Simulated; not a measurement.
A run. Input:

Input:
```yaml
crystal:
  lattice:
    - [5.7636494138, 1.856469851, 0.0]
    - [-5.7636494138, 1.856469851, 0.0]
    - [-0.8092456804, 0.0, 4.793853939]
  atoms:
    - { symbol: Co, position: [0.0, 0.0, 0.0] }
    - { symbol: Co, position: [0.0, 0.0, 0.5] }
    - { symbol: Co, position: [0.8028663482, 0.1971336518, 0.6732671829] }
    - { symbol: Co, position: [0.1971336518, 0.8028663482, 0.3267328171] }
    - { symbol: Ge, position: [0.8167057987, 0.1832942013, 0.1810442999] }
    - { symbol: Ge, position: [0.1832942013, 0.8167057987, 0.8189557001] }
    - { symbol: Ge, position: [0.5700064196, 0.4299935804, 0.2817407314] }
    - { symbol: Ge, position: [0.4299935804, 0.5700064196, 0.7182592686] }
kpoints:
  mp_grid: { grid: [12, 12, 9] }
  band_path:
    path:
      - [[0.0, 0.0, 0.0], [0.2766761719, 0.2766761719, 0.0]]  # Γ-C
      - [[-0.2766761719, 0.7233238281, 0.0], [-0.5, 0.5, 0.0], [0.0, 0.0, 0.0], [-0.5, 0.5, 0.5], [-0.2661478526, 0.7338521474, 0.5]]  # C_2-Y_2-Γ-M_2-D
      - [[0.2661478526, 0.2661478526, 0.5], [0.0, 0.0, 0.5], [0.0, 0.0, 0.0]]  # D_2-A-Γ
      - [[0.0, 0.5, 0.5], [0.0, 0.0, 0.0], [0.0, 0.5, 0.0]]  # L_2-Γ-V_2
    npoints: 12
basis: { xc_grid: 2 }
hamiltonian:
  xc: pbesol
  pseudopotentials: { kind: paw }
scf:
  n_extra_bands: 16
  convergence: { dr2_threshold: 0.0000000001 }
  occupations: { method: gaussian, width: 0.05 }
checkpoint: { write: metal.run }
output:
  forces: true
  stress: true
  eigenvalues: true
  cutoff_correction: 700 eV
  dos:
    e_range: [-15.0, 12.0]
    de: 0.05
    nscf_kmesh: { grid: [18, 18, 13] }
    projected: { site_lists: { cell: [Co, Ge] } }
```

Output (shortened):

```
Pseudopotential: Co, paw, valence charge 17
Pseudopotential: Ge, paw, valence charge 14
Functional definition: PBEsol
Crystal: 8 atoms, lattice volume = 102.589 Å³
Basis set: ecut = 420 eV, 1997 PW (Γ), exchange–correlation on 90×90×72 points (8 copies of the dense FFT grid, shifted against one another)
Bands: 78, of which v1, the nominal top of the filled ones, is band 62 counted from 1 (61 counted from 0)
Symmetry: 4 space group operations
Space group: C2/m (ITA 12), of the structure as read, at distance tolerance 4.7e-5 Å
k-points: 355 of 1296
SCF iter   1: F=—  HF=-37388.328079 eV  |F-HF|=—  |Δ(HF+E_count)|=         —  Δρ=2.10e-2  dr2=3.21e-1  ethr=1.77e-3  ⟨swp⟩=5.2  Hψ=92305  notcnv=0  defer=1473
preconditioner: auto → Kerker (q_TF=auto, 2.816 Å⁻¹)
SCF iter   2: F=—  HF=-37388.299326 eV  |F-HF|=—  |Δ(HF+E_count)|=   2.88e-2  Δρ=7.66e-3  dr2=5.64e-2  ethr=2.59e-4  ⟨swp⟩=2.0  Hψ=34250  notcnv=0  defer=3329
SCF iter   3: F=—  HF=-37388.294781 eV  |F-HF|=—  |Δ(HF+E_count)|=   4.54e-3  Δρ=1.66e-3  dr2=4.84e-3  ethr=4.55e-5  ⟨swp⟩=1.4  Hψ=25146  notcnv=0  defer=3329
SCF iter   4: F=—  HF=-37388.294297 eV  |F-HF|=—  |Δ(HF+E_count)|=   4.84e-4  Δρ=4.57e-4  dr2=4.72e-4  ethr=3.90e-6  ⟨swp⟩=2.3  Hψ=40602  notcnv=0  defer=3329
SCF iter   5: F=—  HF=-37388.294258 eV  |F-HF|=—  |Δ(HF+E_count)|=   3.89e-5  Δρ=2.78e-4  dr2=8.71e-5  ethr=3.81e-7  ⟨swp⟩=2.1  Hψ=40021  notcnv=0  defer=3329
SCF iter   6: F=—  HF=-37388.294243 eV  |F-HF|=—  |Δ(HF+E_count)|=   1.54e-5  Δρ=8.99e-5  dr2=9.24e-6  ethr=7.03e-8  ⟨swp⟩=2.0  Hψ=42391  notcnv=0  defer=3329
SCF iter   7: F=—  HF=-37388.294269 eV  |F-HF|=—  |Δ(HF+E_count)|=   2.64e-5  Δρ=4.15e-5  dr2=2.40e-6  ethr=7.46e-9  ⟨swp⟩=2.0  Hψ=44973  notcnv=0  defer=3329
SCF iter   8: F=—  HF=-37388.294269 eV  |F-HF|=—  |Δ(HF+E_count)|=   2.05e-7  Δρ=1.82e-5  dr2=3.38e-7  ethr=1.93e-9  ⟨swp⟩=1.9  Hψ=28040  notcnv=0  defer=3329
SCF iter  12: F=-37388.294269 eV  HF=-37388.294269 eV  |F-HF|=1.09e-10  |Δ(HF+E_count)|=  3.64e-11  Δρ=2.84e-7  dr2=6.30e-11  ethr=1.00e-12  ⟨swp⟩=9.0  Hψ=124705  notcnv=0
SCF 1 converged in 12 iterations: F = -37388.294269 eV  dr2 = 6.30e-11
NSCF: frozen V_eff on 112 k-points
NSCF: frozen V_eff on 1117 k-points
SCF converged after 12 iterations
Free energy (F): -37388.294269 eV
Harris-Foulkes:  -37388.294269 eV  (|F-HF|=1.09e-10)
Internal energy: -37388.289991 eV  (E = F + TS)
E sigma→0 (E₀):  -37388.292130 eV
Entropy (-TS):   -0.004278 eV (-0.535 meV/atom)
Estimated correction to a cutoff of 700 eV: -0.018908 eV
Fermi energy:    16.079560 eV
--- Per-component energies (eV) ---
  E_band       = -1304.193943
  E_kinetic    = 2284.168826
  E_local      = -20925.032641  (includes V_loc(G=0)·N_el)
  E_nonlocal   = 3519.767645
  E_hartree    = 9065.366202
  E_xc         = -938.556601
  E_vxc        = -1087.432093  (∫ρ·V_xc dr)
  E_paw        = -13860.631670  (= ΣΔE_a)
  E_vpaw       = -3226.398999  (= ΣTr[D̂ρ^β])
  E_aug_tail   = 0.001435  (compensation charges beyond the density's cutoff)
  E_ewald      = -16537.798608
  E_core_change = 4.425422  (= ΣΔE_core)
  E_smearing   = -0.004278  (= −TS)
  E_closure    =  0.000000  (closes the sum)
  Σ components = -37388.294269   (vs F -37388.294269, Δ=0.00e0)
  [band-id]    e_kinetic+e_local+e_nonlocal+2·e_hartree+e_vxc+e_vpaw+e_augmentation_tail = -1304.193424   (vs E_band -1304.193943, Δ=5.20e-4)
--- Forces (eV/Å), atoms counted from 1 ---
  atom   1  Co     0.00000000     0.00000000     0.00000000
  atom   2  Co     0.00000000     0.00000000     0.00000000
  atom   3  Co     0.00040749     0.00000000     0.00000849
  atom   4  Co    -0.00040749     0.00000000    -0.00000849
  atom   5  Ge     0.00020258     0.00000000     0.00018744
  atom   6  Ge    -0.00020258     0.00000000    -0.00018744
  atom   7  Ge     0.00002259     0.00000000     0.00011137
  atom   8  Ge    -0.00002259     0.00000000    -0.00011137
  max |Σ_I F_I| component: 0.0 eV/Å
--- Stress (GPa, compression-positive) ---
       -0.001858       0.000000       0.000090
        0.000000       0.000664       0.000000
        0.000090       0.000000       0.002161
  P = ⅓ Tr σ = 0.0003 GPa (0.003 kbar)
--- Band table (eV; the first three rows and the last of 355) ---
  k-point 0: bands = ["-78.3348", "-78.2914", "-78.2111", "-78.2037", "-41.9639", "-41.8122", "-41.7869", "-41.7521", "-41.7407", "-41.7233", "-41.7168", "-41.6650", "-41.6636", "-41.6325", "-41.6243", "-41.5879", "-8.4398", "-8.4113", "-8.4074", "-8.3957", …
  k-point 1: bands = ["-78.3343", "-78.2919", "-78.2111", "-78.2036", "-41.9575", "-41.8136", "-41.7869", "-41.7514", "-41.7405", "-41.7240", "-41.7184", "-41.6690", "-41.6635", "-41.6313", "-41.6244", "-41.5888", "-8.4402", "-8.4093", "-8.4073", "-8.3993", …
  k-point 2: bands = ["-78.3330", "-78.2933", "-78.2111", "-78.2036", "-41.9396", "-41.8190", "-41.7865", "-41.7496", "-41.7401", "-41.7259", "-41.7235", "-41.6784", "-41.6634", "-41.6281", "-41.6245", "-41.5912", "-8.4403", "-8.4090", "-8.4066", "-8.4023", …
  k-point 354: bands = ["-78.3303", "-78.2960", "-78.2113", "-78.2034", "-41.8837", "-41.8487", "-41.7816", "-41.7451", "-41.7425", "-41.7385", "-41.7304", "-41.6967", "-41.6632", "-41.6247", "-41.6246", "-41.5910", "-8.4348", "-8.4255", "-8.4096", "-8.3905", …
```

Cost: roughly 9 core-minutes on shared cores.

The workflow started from a Materials Project entry (that database holds measured and hypothetical structures alike); the Crystallography Open Database copy checked does not list it. Its standing as an ambient phase is unchecked. The cell was relaxed with PBEsol under the symmetry of its start; its zone-centre phonons are all real, but it is flagged as unstable at another wavevector, so it may not be a true minimum. No spin polarisation was allowed. Spin–orbit coupling is left out wherever it is not named.

Potentials: the later of the program's two PAW sets.

The program is a plane-wave DFT code.
